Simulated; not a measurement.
Al₃GaN₄ in space group P3m1 (No. 156; Pearson symbol hP8) at seven volumes, r²SCAN (plane waves, PAW), shape and atoms relaxed at each. One row is withheld.

```tsv
V (Å³/atom)	P (GPa)	gap on the k-mesh (eV)
9.690	23.49	4.63
10.010	14.47	4.38
10.329	?	?
10.649	0.00	3.90
10.968	-5.78	3.68
11.287	-10.76	3.46
11.607	-15.05	3.25
```

Task: Fit the shown pressures and predict the withheld one.

Result: Third-order Birch–Murnaghan: P = (3/2)B₀(x^(7/2) − x^(5/2))[1 + (3/4)(B′ − 4)(x − 1)] with x = (V₀/V)^(2/3). Least squares on the six rows gives V₀ = 10.649 Å³/atom, B₀ = 207.0 GPa, B′ = 3.92. At V = 10.329, x = 1.0205 and P = 6.70 GPa. The run itself gave 6.70 GPa.

Task: Do the same for the gap.

Result: A parabola in y = ln(V/V₀) gives E_g = 3.90 + (-7.6)y + (1)y² eV; at y = -0.0305 that is 4.14 eV. The run gave 4.14 eV.

The start of the workflow was typed in or built on a structure type; neither database checked (COD, Materials Project) lists it. Its standing as an ambient phase is unchecked. The cell was relaxed with r²SCAN under the symmetry of its start; whether a distortion lowers the energy is not shown. Spin–orbit coupling is left out wherever it is not named.

Potentials: the earlier of the program's two PAW sets. The files were generated under PBE; for other functionals the program regenerates the frozen cores, and for LDA and PBEsol the local potential too.
